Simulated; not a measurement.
Rb2O (anti-fluorite)

```yaml
crystal:
  lattice:
    - [-2.36408, 2.36622, 3.34483]
    - [2.36408, -2.36622, 3.34483]
    - [2.36408, 2.36622, -3.34483]
  atoms:
    - { symbol: Rb, position: [0.25001, 0.75001, 0.50000] }
    - { symbol: Rb, position: [0.74999, 0.24999, 0.50000] }
    - { symbol: O, position: [0.00000, 0.00000, 0.00000] }
```

E(V) scan at fixed shape, V₀ the volume above. The atoms relax within the cell's symmetry.

These are PBEsol (plane waves to 420 eV, PAW, scalar-relativistic) values and carry that method's errors. k mesh 10×10×10 (Γ-centred), Fermi-Dirac smearing 0.05 eV. Energies are smeared free energies. Left out: the 2 most compressed of 9 points, as forces at such short contacts were not checked. Rb2O was relaxed with its symmetry unable to fall. The relaxation of Rb2O began in Pnnm and ended in this group. ΔE is measured from the relaxed starting cell.

| V (Å³/atom) | ΔE (meV/atom) |
|---|---|
| 24.199 | 2.0 |
| 24.573 | 0.5 |
| 24.948 | 0.0 |
| 25.322 | 0.5 |
| 25.696 | 1.8 |
| 26.070 | 3.9 |
| 26.444 | 6.8 |

Problem. What bulk modulus B₀ follows from a third-order Birch-Murnaghan fit?

Solution. 27.0 GPa.

Problem. What is the fitted pressure derivative B₀′?

Solution. About 4.7, from the unrounded energies. The rounded ones in the table fix it only roughly.

(A scan under strain: stresses follow from slopes of the energy per volume, elastic moduli from its curvatures.)
